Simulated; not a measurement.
Polymorphs of Cr, each relaxed with PBEsol in a plane-wave PAW code:

A: bcc (W type) (Im-3m)
a = b = c = 2.814 Å, α = β = γ = 90.00°

```json
[
 {"atom": "Cr", "site": "2a", "symmetry": "m-3m", "x": "0.0000", "y": "0.0000", "z": "0.0000"}
]
```

B: diamond (Fd-3m)
a = b = c = 5.0079 Å, α = β = γ = 90.00°

```csv
atom,site,symmetry,x,y,z
Cr,8b,-43m,0.5000,0.5000,0.5000
```

Q: Order them by energy per atom at 0 K (lowest first) at the level PBEsol.

A: A (+0 meV/atom), B (+2285 meV/atom)

Typed or built starts, not in the databases checked: B. Not the usual ambient phase: B. Began spin-polarised and lost the moments: A; B. All cells were relaxed under the symmetry of their starts (and spin orders); stability against distortions was not tested throughout.

Energies hold the estimated change up to a 700 eV cutoff; steps of a few meV lie near the error of the meshes.

Potentials: the earlier of the program's two PAW sets. The files were generated under PBE; for other functionals the program regenerates the frozen cores, and for LDA and PBEsol the local potential too.
